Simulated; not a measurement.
## A decomposition energy, worked out: Au2Cl

All numbers below come from an electronic-structure code, DFT PBE, scalar-relativistic, plane waves, PAW. All cells share a 420 eV cutoff and Γ-centred k meshes spaced at most about 0.3 Å⁻¹ (about 0.25 or finer for metals, 2π included). No spin polarisation.

Energies over the elements count from the elements' standard structures at the same level (Cl₂ as a molecule), with no fitted energy shifts.

All energies are static (0 K, no zero-point motion). Spin–orbit coupling, which can matter for Au, is left out. In Au2Cl I4/mmm an odd number of electrons in the primitive cell allows no gap without spin; a larger cell or a magnetic state could open one. A magnetic state wasn't ruled out in cells without spin, among them Au2Cl I4/mmm.

A trial structure of Au2Cl (reached from: DyC2 type (I4/mmm); relaxed: space group I4/mmm (No. 139), a = 3.201 Å, c = 11.509 Å) has a formation energy of 0.211 eV/atom. At its composition the lowest mixture among the elements and 4 reference phases computed alike (others may be missing) consists of these:

| phase | source | ΔE_f (eV/atom) |
| --- | --- | --- |
| Au (solid) | element | -0.003 |
| AuCl (I4_1/amd) | Materials Project | -0.252 |

The lowest database cell of Au (-0.003) lies slightly below the reference, hence the non-zero entry.

Q: Write the balanced decomposition and find its energy per atom, per formula unit and per mole of formula units.

A: Balancing Au and Cl gives Au2Cl → Au + AuCl. The left side holds 3 atoms, and the products take 1/3 (Au) and 2/3 (AuCl) of them. The mixture therefore lies at 1/3 × (-0.003) + 2/3 × (-0.252) = -0.169 eV/atom. The reaction energy is -0.169 − (0.211) = -0.380 eV/atom. Times 3 atoms that is -1.140 eV per Au2Cl, and times 96.485 it is -110 kJ per mole of Au2Cl. Decomposition is downhill, so the trial structure is unstable against this mixture.
